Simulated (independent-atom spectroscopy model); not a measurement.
X-ray reflectivity of Au / W / Ti / GaN

Simulated: specular X-ray reflectivity by Parratt recursion with Névot-Croce roughness and Henke factors; no beam divergence or background; θ is the grazing angle of incidence, not 2θ. Photon energy 8047.8 eV; layers from the top.

| layer | density (g/cm³) | thickness (nm) | roughness of its top (nm) |
| --- | --- | --- | --- |
| Au | 18.88 | 2.36 | 0.12 |
| W | 16.78 | 20.3 | 0.43 |
| Ti | 4.26 | 3.45 | 0.18 |
| GaN | 6.15 | substrate | 0.99 |

(θ (°), log₁₀ R): (0.090, -0.01), (0.130, -0.02), (0.170, -0.03), (0.210, -0.04), (0.250, -0.05), (0.290, -0.06), (0.330, -0.07), (0.370, -0.08), (0.410, -0.10), (0.450, -0.14), (0.490, -0.21), (0.530, -0.47), (0.570, -0.70), (0.610, -0.88), (0.650, -1.37), (0.690, -1.07), (0.730, -1.24), (0.770, -1.82), (0.810, -1.58), (0.850, -1.44), (0.890, -1.72), (0.930, -2.23), (0.970, -1.93), (1.010, -1.78), (1.050, -1.99), (1.090, -2.50), (1.130, -2.38), (1.170, -2.11), (1.210, -2.18), (1.250, -2.60), (1.290, -2.91), (1.330, -2.50), (1.370, -2.39), (1.410, -2.62), (1.450, -3.21), (1.490, -3.02), (1.530, -2.68), (1.570, -2.71), (1.610, -3.12), (1.650, -3.64), (1.690, -3.09), (1.730, -2.89), (1.770, -3.06), (1.810, -3.66), (1.850, -3.67), (1.890, -3.17), (1.930, -3.11), (1.970, -3.41), (2.010, -4.10), (2.050, -3.63), (2.090, -3.28), (2.130, -3.33), (2.170, -3.76), (2.210, -4.22), (2.250, -3.62), (2.290, -3.41), (2.330, -3.54), (2.370, -4.07), (2.410, -4.18), (2.450, -3.67)

The reflectivity stays below one half from 0.53° on. Away from its ends the grid shows 11 minima deeper than 0.02 in log₁₀ R, and log₁₀ R is -3.7 at 2.45°.
